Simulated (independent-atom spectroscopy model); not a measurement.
X-ray reflectivity of PbS / Pt / InP / Si

Calculated: specular X-ray reflectivity by Parratt recursion with Névot-Croce roughness and Henke factors; no beam divergence or background; θ is the grazing angle of incidence, not 2θ. Photon energy 6930.3 eV; layers from the top.

```csv
layer,density (g/cm³),thickness (nm),roughness of its top (nm)
PbS,6.74,1.75,0.58
Pt,20.54,2.74,0.58
InP,4.2,7.92,0.34
Si,2.33,substrate,0.97
```

(θ (°), log₁₀ R): (0.100, -0.02), (0.150, -0.03), (0.200, -0.05), (0.250, -0.06), (0.300, -0.10), (0.350, -0.15), (0.400, -0.21), (0.450, -0.30), (0.500, -0.40), (0.550, -0.50), (0.600, -0.59), (0.650, -0.67), (0.700, -0.76), (0.750, -0.86), (0.800, -0.97), (0.850, -1.10), (0.900, -1.24), (0.950, -1.38), (1.000, -1.53), (1.050, -1.67), (1.100, -1.81), (1.150, -1.94), (1.200, -2.07), (1.250, -2.21), (1.300, -2.34), (1.350, -2.47), (1.400, -2.61), (1.450, -2.73), (1.500, -2.85), (1.550, -2.96), (1.600, -3.07), (1.650, -3.16), (1.700, -3.26), (1.750, -3.36), (1.800, -3.47), (1.850, -3.58), (1.900, -3.71), (1.950, -3.85), (2.000, -3.99), (2.050, -4.13), (2.100, -4.24), (2.150, -4.30), (2.200, -4.32), (2.250, -4.30), (2.300, -4.26), (2.350, -4.21), (2.400, -4.17), (2.450, -4.14), (2.500, -4.12), (2.550, -4.12)

The reflectivity stays below one half from 0.5° on. Away from its ends the grid shows 1 minimum deeper than 0.02 in log₁₀ R, and log₁₀ R is -4.1 at 2.55°.
